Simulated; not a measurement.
## Li started midway between two neighbours in diamond Ge, 65 atoms, charge +1

These are results of an electronic-structure code, DFT, PBEsol, PAW, plane waves, not measurements.

Input:

```yaml
crystal:
  lattice:
    - [11.351184, 0.000000, 0.000000]
    - [0.000000, 11.351184, 0.000000]
    - [0.000000, 0.000000, 11.351184]
  atoms:
    - { symbol: Ge, position: [0.001486, 0.002245, 0.004401] }
    - { symbol: Ge, position: [0.000248, 0.999179, 0.496522] }
    - { symbol: Ge, position: [0.000844, 0.498415, 0.000277] }
    - { symbol: Ge, position: [0.000385, 0.501442, 0.501139] }
    - { symbol: Ge, position: [0.499878, 0.004830, 0.001227] }
    - { symbol: Ge, position: [0.499757, 0.999319, 0.497566] }
    - { symbol: Ge, position: [0.498985, 0.499450, 0.001093] }
    - { symbol: Ge, position: [0.448121, 0.450598, 0.446451], spin: 0.5 }
    - { symbol: Ge, position: [0.127441, 0.124854, 0.126646] }
    - { symbol: Ge, position: [0.123438, 0.126319, 0.622058] }
    - { symbol: Ge, position: [0.127300, 0.622033, 0.124361] }
    - { symbol: Ge, position: [0.127491, 0.624151, 0.625021] }
    - { symbol: Ge, position: [0.625695, 0.124015, 0.127188] }
    - { symbol: Ge, position: [0.625794, 0.125110, 0.625780] }
    - { symbol: Ge, position: [0.624560, 0.627778, 0.128736] }
    - { symbol: Ge, position: [0.678000, 0.675225, 0.675551], spin: 0.5 }
    - { symbol: Ge, position: [0.250475, 0.249122, 0.999451] }
    - { symbol: Ge, position: [0.246445, 0.249358, 0.501819] }
    - { symbol: Ge, position: [0.249108, 0.749488, 0.000263] }
    - { symbol: Ge, position: [0.249428, 0.750645, 0.499049] }
    - { symbol: Ge, position: [0.750937, 0.248508, 0.000469] }
    - { symbol: Ge, position: [0.749664, 0.248917, 0.498920] }
    - { symbol: Ge, position: [0.752675, 0.749958, 0.997279] }
    - { symbol: Ge, position: [0.754525, 0.748373, 0.501055] }
    - { symbol: Ge, position: [0.379114, 0.375897, 0.124343] }
    - { symbol: Ge, position: [0.373128, 0.371085, 0.622557] }
    - { symbol: Ge, position: [0.376432, 0.874536, 0.127488] }
    - { symbol: Ge, position: [0.372100, 0.877778, 0.625718] }
    - { symbol: Ge, position: [0.872520, 0.377449, 0.124653] }
    - { symbol: Ge, position: [0.874649, 0.374371, 0.627476] }
    - { symbol: Ge, position: [0.874085, 0.877865, 0.122902] }
    - { symbol: Ge, position: [0.874346, 0.875144, 0.624021] }
    - { symbol: Ge, position: [0.250425, 0.002138, 0.250035] }
    - { symbol: Ge, position: [0.247229, 0.000443, 0.746859] }
    - { symbol: Ge, position: [0.248466, 0.499511, 0.250163] }
    - { symbol: Ge, position: [0.250235, 0.500352, 0.750372] }
    - { symbol: Ge, position: [0.750817, 0.000182, 0.249320] }
    - { symbol: Ge, position: [0.750776, 0.002060, 0.745807] }
    - { symbol: Ge, position: [0.753553, 0.500796, 0.250368] }
    - { symbol: Ge, position: [0.749764, 0.499858, 0.752299] }
    - { symbol: Ge, position: [0.374452, 0.122939, 0.377390] }
    - { symbol: Ge, position: [0.377513, 0.125211, 0.873991] }
    - { symbol: Ge, position: [0.371942, 0.625819, 0.375000] }
    - { symbol: Ge, position: [0.375306, 0.624620, 0.876721] }
    - { symbol: Ge, position: [0.873694, 0.127644, 0.377583] }
    - { symbol: Ge, position: [0.874206, 0.125697, 0.875104] }
    - { symbol: Ge, position: [0.872634, 0.625567, 0.376172] }
    - { symbol: Ge, position: [0.876358, 0.623643, 0.875483] }
    - { symbol: Ge, position: [0.998321, 0.252367, 0.249663] }
    - { symbol: Ge, position: [0.995170, 0.251044, 0.751497] }
    - { symbol: Ge, position: [0.997603, 0.750231, 0.250917] }
    - { symbol: Ge, position: [0.999075, 0.748088, 0.751833] }
    - { symbol: Ge, position: [0.502311, 0.247197, 0.251359] }
    - { symbol: Ge, position: [0.501097, 0.250358, 0.749519] }
    - { symbol: Ge, position: [0.498247, 0.747455, 0.252275] }
    - { symbol: Ge, position: [0.503014, 0.750258, 0.751139] }
    - { symbol: Ge, position: [0.125219, 0.374968, 0.373000] }
    - { symbol: Ge, position: [0.125470, 0.378375, 0.874445] }
    - { symbol: Ge, position: [0.122615, 0.874739, 0.376059] }
    - { symbol: Ge, position: [0.126350, 0.876063, 0.872318] }
    - { symbol: Ge, position: [0.622743, 0.378574, 0.374632], spin: 0.5 }
    - { symbol: Ge, position: [0.623754, 0.374043, 0.872957] }
    - { symbol: Ge, position: [0.624047, 0.872919, 0.375915] }
    - { symbol: Ge, position: [0.625938, 0.870288, 0.875557] }
    - { symbol: Li, position: [0.565296, 0.561278, 0.562230], spin: 0.5 }
  symmetry: { detect: false }
kpoints:
  mp_grid: { grid: [1, 1, 1], shift: [0.25, 0.25, 0.25] }
hamiltonian:
  xc: pbesol
total_charge: 1
magnetization:
  spin_polarized: true
scf:
  occupations: { method: fermi_dirac, width: 0.01 }
relax:
  f_tol: 0.03
  max_steps: 80
  escape_saddle: false
  adjacent_minimum: "off"
output:
  forces: true
  eigenvalues: true
  populations: true
  charged_corrections: { epsilon: 16 }
```

Started with:

```sh
dft run in.yaml --threads 11 --pin off --max-ram 161500MiB --runs-dir r --events-out ev --progress --plain --backend cuda --devices 0, --max-vram 75GiB
```

The program printed, less machine lines and repeats, with […] for rows cut from tables:

```
Pseudopotentials: kind: paw
Functional definition: PBEsol
  exchange = pbesol_x
  correlation = pbesol_c
Crystal: 65 atoms, lattice volume = 1462.593 Å³
Basis set: ecut = 420 eV, 28425 PW (Γ), exchange–correlation on 160×160×160 points (8 copies of the dense FFT grid, shifted against one another)
Bands: 540, of which v1, the nominal top of the filled ones, is band 449 counted from 1 (448 counted from 0)
Symmetry: 1 space group operations
k-points: 1
Non-local potential: Ge, projectors of the file, l = 0: 2, l = 1: 2, l = 2: 3, l = 3: 1
Non-local potential: Li, projectors of the file, l = 0: 3, l = 1: 2, l = 2: 1
[…]
Initial density: superposition of atomic densities (chi_scale 0.1, normalization cell, long waves kept (reshape's long-wave potential 0.10 eV rms))
Starting moments: Σ|m| = 2 μB on 4 of 65 sites
Initial wavefunctions: pseudopotential atomic-orbital guess
Functional: x = pbesol(κ = 0.804, μ = 0.12345679012345678), c = pbesol(β = 0.046)
iter 1 solved again at ethr=2.25e-3 eV; its pass at ethr=3.10e-3 eV (dr2=2.02e1 eV) is discarded
SCF iter   1: F=—  HF=-272434.570936 eV  |F-HF|=—  |Δ(HF+E_count)|=         —  Δρ=2.16e-2 (↑2.02e-2 ↓2.16e-2)  dr2=2.03e1  dr2_m=1.93e0  M=0.320 μB ∫|m|=0.383 μB  β_m=0.30  ethr=2.25e-3  ⟨swp⟩=1.0  Hψ=4957  notcnv=0
[…]
spin=Collinear: Kerker preconditioning applied to the charge; magnetization (m = ρ↑ − ρ↓) channel mixes plain (no charge-response kernel on spin).
[…]
Mixer restart at iter 8: flushing history
spin-set hold released at iteration 8 (site moments contracting): the magnetisation degrees of freedom join the quasi-Newton model from the next iteration; the mixer history was flushed
[…]
spin=Collinear: Resta preconditioning applied to the charge; magnetization (m = ρ↑ − ρ↓) channel mixes plain (no charge-response kernel on spin).
[…]
SCF 1 converged in 14 iterations: F = -272431.264896 eV  dr2 = 1.04e-5
[…]
relax step   1: F+E_penalty+E_count = -272431.26489582 eV  Δ(F+E_penalty+E_count) = +0.000e0 eV  max|allowed force component| = 1.463e0 eV/Å  Δτ_max = 0.0000 Å  (14 SCF iters, dr2 threshold 2.25e-5 eV, accepted)
Initial density: handed on by an earlier stage of this run
Starting moments: Σ|m| = 2 μB on 4 of 65 sites; this step starts from the density that it was given
Initial wavefunctions: those handed on with the density
[…]
spin=Collinear: Resta preconditioning applied to the charge; magnetization (m = ρ↑ − ρ↓) channel mixes plain (no charge-response kernel on spin).
[…]
relax step   2: F+E_penalty+E_count = -272432.19414244 eV  Δ(F+E_penalty+E_count) = -9.292e-1 eV  max|allowed force component| = 4.194e-1 eV/Å  Δτ_max = 0.1179 Å  (9 SCF iters, dr2 threshold 1.00e-4 eV, accepted)
[…]
spin=Collinear: Resta preconditioning applied to the charge; magnetization (m = ρ↑ − ρ↓) channel mixes plain (no charge-response kernel on spin).
relax step   3: F+E_penalty+E_count = -272432.32174479 eV  Δ(F+E_penalty+E_count) = -1.276e-1 eV  max|allowed force component| = 1.987e-1 eV/Å  Δτ_max = 0.0919 Å  (11 SCF iters, dr2 threshold 1.10e-5 eV, accepted)
[…]
spin=Collinear: Kerker preconditioning applied to the charge; magnetization (m = ρ↑ − ρ↓) channel mixes plain (no charge-response kernel on spin).
relax step   4: F+E_penalty+E_count = -272432.40355372 eV  Δ(F+E_penalty+E_count) = -8.181e-2 eV  max|allowed force component| = 1.907e-1 eV/Å  Δτ_max = 0.1365 Å  (9 SCF iters, dr2 threshold 3.24e-6 eV, accepted)
[…]
spin=Collinear: Resta preconditioning applied to the charge; magnetization (m = ρ↑ − ρ↓) channel mixes plain (no charge-response kernel on spin).
WARN: the starting moments were not kept: the SCF closed with an absolute magnetisation of 2.2e-3 μB, where they sum to 2 μB in size (4 sites). That is at most 0.1 of that sum. Measured as dr2_m measures the in/out step, that magnetisation stands 2.3e-8 eV from none, at or under the dr2_threshold of 8.2e-6 eV: it is no larger than a step whose dr2_m would equal this threshold. The system may hold
relax step   5: F+E_penalty+E_count = -272432.27658358 eV  Δ(F+E_penalty+E_count) = +1.270e-1 eV  max|allowed force component| = 4.757e-1 eV/Å  Δτ_max = 0.1937 Å  (11 SCF iters, dr2 threshold 8.16e-6 eV, rejected (line search))
[…]
spin=Collinear: Resta preconditioning applied to the charge; magnetization (m = ρ↑ − ρ↓) channel mixes plain (no charge-response kernel on spin).
the starting moments were not kept: the SCF closed with an absolute magnetisation of 7.7e-5 μB, where they sum to 2 μB in size (4 sites). That is at most 0.1 of that sum. Measured as dr2_m measures the in/out step, that magnetisation stands 4.1e-11 eV from none, at or under the dr2_threshold of 1.0e-7 eV: it is no larger than a step whose dr2_m would equal this threshold.
relax step   6: F+E_penalty+E_count = -272432.45169469 eV  Δ(F+E_penalty+E_count) = -4.814e-2 eV  max|allowed force component| = 1.482e-1 eV/Å  Δτ_max = 0.0969 Å  (10 SCF iters, accepted)
[…]
spin=Collinear: Resta preconditioning applied to the charge; magnetization (m = ρ↑ − ρ↓) channel mixes plain (no charge-response kernel on spin).
[…]
the starting moments were not kept: the SCF closed with an absolute magnetisation of 6.4e-4 μB, where they sum to 2 μB in size (4 sites). That is at most 0.1 of that sum. Measured as dr2_m measures the in/out step, that magnetisation stands 4.0e-9 eV from none, at or under the dr2_threshold of 1.3e-5 eV: it is no larger than a step whose dr2_m would equal this threshold.
SCF 7 converged in 6 iterations: F = -272432.476924 eV  dr2 = 2.97e-6
relax step   7: F+E_penalty+E_count = -272432.47692438 eV  Δ(F+E_penalty+E_count) = -2.523e-2 eV  max|allowed force component| = 7.928e-2 eV/Å  Δτ_max = 0.0647 Å  (6 SCF iters, dr2 threshold 1.33e-5 eV, accepted)
[…]
preconditioner: auto → Resta (q_TF=auto, 2.515 Å⁻¹)  ε∞=2.7  [insulator: Δε(μ)=0.125 eV  Ē_g=22.332 eV  σ=0.010 eV  W_gap=1.00  n_scr=388 (ndim 8)  ℏωp=29.1 eV  f_vac=0.058  D(μ)=0.77/eV (n_scr^D=0)  ε∞_Penn≈2.7]
spin=Collinear: Resta preconditioning applied to the charge; magnetization (m = ρ↑ − ρ↓) channel mixes plain (no charge-response kernel on spin).
[…]
the starting moments were not kept: the SCF closed with an absolute magnetisation of 1.1e-4 μB, where they sum to 2 μB in size (4 sites). That is at most 0.1 of that sum. Measured as dr2_m measures the in/out step, that magnetisation stands 1.4e-10 eV from none, at or under the dr2_threshold of 1.8e-6 eV: it is no larger than a step whose dr2_m would equal this threshold.
SCF 8 converged in 6 iterations: F = -272432.482939 eV  dr2 = 1.97e-7
relax step   8: F+E_penalty+E_count = -272432.48293946 eV  Δ(F+E_penalty+E_count) = -6.015e-3 eV  max|allowed force component| = 1.872e-2 eV/Å  Δτ_max = 0.0129 Å  (6 SCF iters, dr2 threshold 1.80e-6 eV, accepted)
[…]
preconditioner: auto → Resta (q_TF=auto, 2.515 Å⁻¹)  ε∞=2.7  [insulator: Δε(μ)=0.125 eV  Ē_g=22.331 eV  σ=0.010 eV  W_gap=1.00  n_scr=388 (ndim 8)  ℏωp=29.1 eV  f_vac=0.059  D(μ)=0.79/eV (n_scr^D=0)  ε∞_Penn≈2.7]
spin=Collinear: Resta preconditioning applied to the charge; magnetization (m = ρ↑ − ρ↓) channel mixes plain (no charge-response kernel on spin).
[…]
SCF iter   2: F=-272432.482940 eV  HF=-272432.482940 eV  |F-HF|=3.53e-8  |Δ(HF+E_count)|=   1.07e-8  Δρ=1.30e-6 (↑1.22e-6 ↓1.30e-6)  dr2=7.23e-8  dr2_m=5.58e-9  M=0.000 μB ∫|m|=0.000 μB  β_m=0.49  ethr=1.11e-11  ⟨swp⟩=2.0  Hψ=2852  notcnv=0
SCF iter   3: F=-272432.482940 eV  HF=-272432.482940 eV  |F-HF|=9.31e-10  |Δ(HF+E_count)|=   3.36e-8  Δρ=5.79e-7 (↑5.58e-7 ↓5.79e-7)  dr2=2.77e-8  dr2_m=6.40e-10  M=0.000 μB ∫|m|=0.000 μB  ethr=8.05e-12  ⟨swp⟩=1.5  Hψ=2518  notcnv=0
the starting moments were not kept: the SCF closed with an absolute magnetisation of 4.6e-5 μB, where they sum to 2 μB in size (4 sites). That is at most 0.1 of that sum. Measured as dr2_m measures the in/out step, that magnetisation stands 2.0e-11 eV from none, at or under the dr2_threshold of 1.0e-7 eV: it is no larger than a step whose dr2_m would equal this threshold.
SCF 9 converged in 3 iterations: F = -272432.482940 eV  dr2 = 2.77e-8
relax step   9: F+E_penalty+E_count = -272432.48293954 eV  Δ(F+E_penalty+E_count) = -7.218e-8 eV  max|allowed force component| = 1.876e-2 eV/Å  Δτ_max = 0.0000 Å  (3 SCF iters, accepted)
SCF converged after 3 iterations
Magnetization: 0.0000 μB (449.0000 up, 449.0000 down)
Absolute magnetization: 0.0000 μB (∫|ρ↑−ρ↓|, with the PAW one-centre terms)
Spin contamination: 0.0000 ħ² per cell (⟨S²⟩ above its minimum at these occupations)
Per-site moments (μB) at R_I (Å): [(-5.229822585140671e-8, 1.0105939535130306), (-2.4745550443926463e-7, 1.002973320581912), (-2.3462018447008894e-7, 1.002845499274238), (-5.9432966946496005e-8, 1.0108798963241719), (8.112516949405277e-7, 1.0035125783848966), (1.0188115349327803e-8, 1.010385036010861), (1.6158536592674492e-8, 1.011045055292453), (1.9674953319672595e-7, 1.0126049023146066), (3.6412
Free energy (F): -272432.482940 eV
Harris-Foulkes:  -272432.482940 eV  (|F-HF|=9.31e-10)
Internal energy: -272432.482370 eV  (E = F + TS)
E sigma→0 (E₀):  -272432.482655 eV
Entropy (-TS):   -0.000570 eV (-0.009 meV/atom)
Fermi energy:    8.028528 eV
--- Per-component energies (eV) ---
  E_band       = -9811.132384
  E_kinetic    = 7149.991016
  E_local      = -159212.217970  (includes V_loc(G=0)·N_el)
  E_nonlocal   = 26842.559388
  E_hartree    = 69796.538420
  E_xc         = -4801.508480
  E_vxc        = -4146.898634  (∫ρ·V_xc dr)
  E_paw        = -126669.160486  (= ΣΔE_a)
  E_vpaw       = -20037.668514  (= ΣTr[D̂ρ^β])
  E_aug_tail   = 0.023918  (compensation charges beyond the density's cutoff)
  E_ewald      = -85597.456094
  E_core_change = 58.747918  (= ΣΔE_core)
  E_smearing   = -0.000570  (= −TS)
  E_closure    = 0.000000  (closes the sum)
  E_deformation_potential = 14.133361  (in the stress; not in F)
  Σ components = -272432.482940   (vs F -272432.482940, Δ=0.00e0)
--- Forces (eV/Å), atoms counted from 1 ---
  atom   1  Ge     0.00222461    -0.00736418    -0.00292346
  atom   2  Ge    -0.00332825    -0.00200250     0.00880819
[…]
  atom  64  Ge     0.00469729    -0.00002578    -0.00468635
  atom  65  Li     0.00645078     0.00642513     0.00813166
  max |Σ_I F_I| component: 9.69e-6 eV/Å
--- Charged-cell corrections in eV (Makov–Payne, q = +1.000 e, ε = 16.000) ---
  F (periodic)     = -272432.482940  (uncorrected; the corrections below are reported, never added to it)
  E_corr1          = +0.112477  (monopole, q²α_M/2εL)
  F Makov-Payne    = -272432.370462  (F + E_corr1; no measured alignment; for a localised charge, not one spread in a band: unchecked)
--- Band table (eV) ---
  k-point 0 ↑: bands = ["-37.7576", "-16.5401", "-16.5377", "-16.5360", "-16.5343", "-16.5327", "-16.5312", "-16.5293", "-16.5284", "-16.5265", "-16.5215", "-16.5188", "-16.5185", "-16.5179", "-16.5151", "-16.5130", "-16.5113", "-16.5102", "-16.5097", "-16.5073", "-16.5072", "-16.5044", "-16.5040", "-16.5038", "-16.5028", "-16.5021", "-16.5007", "-16.5002", "-16.4992", "-16.4988", "-16.4978", "-16 …
  k-point 0 ↓: bands = ["-37.7576", "-16.5401", "-16.5377", "-16.5360", "-16.5343", "-16.5327", "-16.5312", "-16.5293", "-16.5284", "-16.5265", "-16.5215", "-16.5188", "-16.5185", "-16.5179", "-16.5151", "-16.5130", "-16.5113", "-16.5102", "-16.5097", "-16.5073", "-16.5072", "-16.5044", "-16.5040", "-16.5038", "-16.5028", "-16.5021", "-16.5007", "-16.5002", "-16.4992", "-16.4988", "-16.4978", "-16 …
--- Relaxed structure (9 steps of the walk, 8 accepted, 0 SCFs on fresh bases) ---
  F+E_penalty+E_count = -272432.48293954 eV   max|allowed force component| = 1.876e-2 eV/Å
  atoms:
    - { symbol: Ge, position: [-0.0006259716112273467, 0.000481505168742624, 0.0003700285054872968] }
    - { symbol: Ge, position: [0.0034437376501038224, 1.0008295631764976, 0.4978854882554429] }
    - { symbol: Ge, position: [0.003414992859466532, 0.4979473222429001, 0.0007280775823955747] }
    - { symbol: Ge, position: [0.0011582114034764048, 0.49978161384133213, 0.4996212579605914] }
    - { symbol: Ge, position: [0.49985196906242696, 0.0015153087387257914, 0.0015372482047869504] }
    - { symbol: Ge, position: [0.49941127106710903, 1.0007244496233967, 0.5002814915397489] }
    - { symbol: Ge, position: [0.4994003098720581, 0.5004059829322806, 0.0006343210505245738] }
    - { symbol: Ge, position: [0.4330238698906578, 0.42857191473682926, 0.42872599702899966] }
    - { symbol: Ge, position: [0.12571989592514798, 0.12460501209405914, 0.12484631154689581] }
    - { symbol: Ge, position: [0.12131219574891985, 0.12390676307822626, 0.6276609991086005] }
    - { symbol: Ge, position: [0.12137839215307902, 0.6273657537467214, 0.12404257688228398] }
    - { symbol: Ge, position: [0.12389883805948583, 0.6251957197001285, 0.6253787395298035] }
    - { symbol: Ge, position: [0.6253167418669904, 0.12440443103728989, 0.1243739686752611] }
    - { symbol: Ge, position: [0.6255509467044117, 0.12437680954901216, 0.6249113981717215] }
    - { symbol: Ge, position: [0.6255947720598629, 0.6247866234573999, 0.12450538250343522] }
    - { symbol: Ge, position: [0.6919853384050522, 0.6966225071054514, 0.696419609452996] }
    - { symbol: Ge, position: [0.25217382344151906, 0.25026574240343796, 1.0029225101140633] }
    - { symbol: Ge, position: [0.24796169241826627, 0.24925422729732613, 0.5086495946990542] }
    - { symbol: Ge, position: [0.2458209274813276, 0.7514507950349556, 0.0010739593627975591] }
    - { symbol: Ge, position: [0.24732395559902606, 0.7513449275582941, 0.5004136682216449] }
    - { symbol: Ge, position: [0.7500570145855328, 0.2491630854902576, 0.002297692778674429] }
    - { symbol: Ge, position: [0.7543657767280676, 0.24671208696190303, 0.5011640661592621] }
    - { symbol: Ge, position: [0.7495891862265335, 0.7477866780100321, 0.9974549747663112] }
    - { symbol: Ge, position: [0.7476326879387074, 0.7496178004432915, 0.4943021970513995] }
    - { symbol: Ge, position: [0.37527306616366785, 0.37745915076302355, 0.12752261317939148] }
    - { symbol: Ge, position: [0.37704465459132847, 0.3748847207911044, 0.6307255573550872] }
    - { symbol: Ge, position: [0.374891687842389, 0.876299324018052, 0.12283913656462428] }
    - { symbol: Ge, position: [0.37094000280840944, 0.8782574517027238, 0.624105053314967] }
    - { symbol: Ge, position: [0.8794368074591072, 0.3736956000491724, 0.12401751450051854] }
    - { symbol: Ge, position: [0.8778562400390657, 0.3737098923044108, 0.624943249507755] }
    - { symbol: Ge, position: [0.8727790771560843, 0.8748557365919053, 0.12216074886647005] }
    - { symbol: Ge, position: [0.8765620885788086, 0.8753340094876068, 0.6166769038120754] }
    - { symbol: Ge, position: [0.2521801639724135, 0.0027896121449442284, 0.2503599578326646] }
    - { symbol: Ge, position: [0.2457730055888429, 0.0010398008511810376, 0.7515883784138789] }
    - { symbol: Ge, position: [0.24804926645841402, 0.5085495709635421, 0.24935151100553585] }
    - { symbol: Ge, position: [0.24729178220480275, 0.5003196932390892, 0.7514518054478074] }
    - { symbol: Ge, position: [0.750061412872284, 0.002386822665774927, 0.24891173898922245] }
    - { symbol: Ge, position: [0.7495920696702509, -0.002456502893960744, 0.747873990981449] }
    - { symbol: Ge, position: [0.7543421342244488, 0.5011836710667598, 0.246793307902718] }
    - { symbol: Ge, position: [0.7474058720830803, 0.49453862280139055, 0.7493305199653654] }
    - { symbol: Ge, position: [0.375250390411929, 0.12748109620591935, 0.3774803935196357] }
    - { symbol: Ge, position: [0.37488382601385245, 0.12271317438208826, 0.8765096054957289] }
    - { symbol: Ge, position: [0.3772282398062136, 0.630515485506927, 0.37511861166821914] }
    - { symbol: Ge, position: [0.371000935147049, 0.6240986205715847, 0.8781853429699896] }
    - { symbol: Ge, position: [0.8794450609491002, 0.12391321481532236, 0.3736722862910357] }
    - { symbol: Ge, position: [0.8727903531003708, 0.12223035294011425, 0.8749254972687827] }
    - { symbol: Ge, position: [0.8779058031757324, 0.6250207554057957, 0.3736445725487988] }
    - { symbol: Ge, position: [0.8765051658588507, 0.6165587375440343, 0.8753201193194683] }
    - { symbol: Ge, position: [1.0029427268502138, 0.25213145206409954, 0.25204249900987075] }
    - { symbol: Ge, position: [0.9978335170905738, 0.2492927511332094, 0.7531486550659627] }
    - { symbol: Ge, position: [0.9978853262785756, 0.7532260435553696, 0.24899872529739792] }
    - { symbol: Ge, position: [0.9940501624865555, 0.7492162003106987, 0.7491551137833425] }
    - { symbol: Ge, position: [0.5033841067352385, 0.25509248653801325, 0.2549348441137865] }
    - { symbol: Ge, position: [0.49955683181856253, 0.24795130703427495, 0.7531823012354341] }
    - { symbol: Ge, position: [0.4996179967004688, 0.7531574989444172, 0.24795435682385583] }
    - { symbol: Ge, position: [0.4874555558258357, 0.7489680329080968, 0.748828780792829] }
    - { symbol: Ge, position: [0.13101086259421119, 0.3757808614208437, 0.3759800727998406] }
    - { symbol: Ge, position: [0.12729615900080177, 0.3720311546912128, 0.8761527177605175] }
    - { symbol: Ge, position: [0.12726514707938738, 0.8758417217523424, 0.37223065785403525] }
    - { symbol: Ge, position: [0.12215102216846563, 0.8728356267841737, 0.8730708816622679] }
    - { symbol: Ge, position: [0.6383291166189284, 0.3771891863235742, 0.37732651635909314] }
    - { symbol: Ge, position: [0.6252659268286883, 0.37210341240442796, 0.8770891793091015] }
    - { symbol: Ge, position: [0.6253064541143031, 0.877112722029468, 0.3720664444815453] }
    - { symbol: Ge, position: [0.621486751488114, 0.8712742837149063, 0.8714522070071775] }
    - { symbol: Li, position: [0.5626066546085785, 0.5624820210438729, 0.5621380707705701] }
--- Löwdin populations: 65 sites ---
  site symbol       q [e]    m [muB]
     0     Ge     13.9659    -0.0000
     1     Ge     13.9838    -0.0000
[…]
    63     Ge     13.9516     0.0000
    64     Li      2.2966    -0.0000
  spilling = 0.001462 (of n_electrons = 898.000000)
```

Total energies depend on the potentials used, so only differences within one code and one set of settings carry meaning.

One k point and one spin start were run, so the state needn't be the lowest, and an added charge can sit in a band of the host.

Timing: a run of the calculation behind this (65 atoms in its input, 3 SCF iterations) took 62 s of wall time on one NVIDIA H100 GPU, with 11 threads of AMD EPYC 7R13. The machine was shared, so the time is rough. The program was a development build.
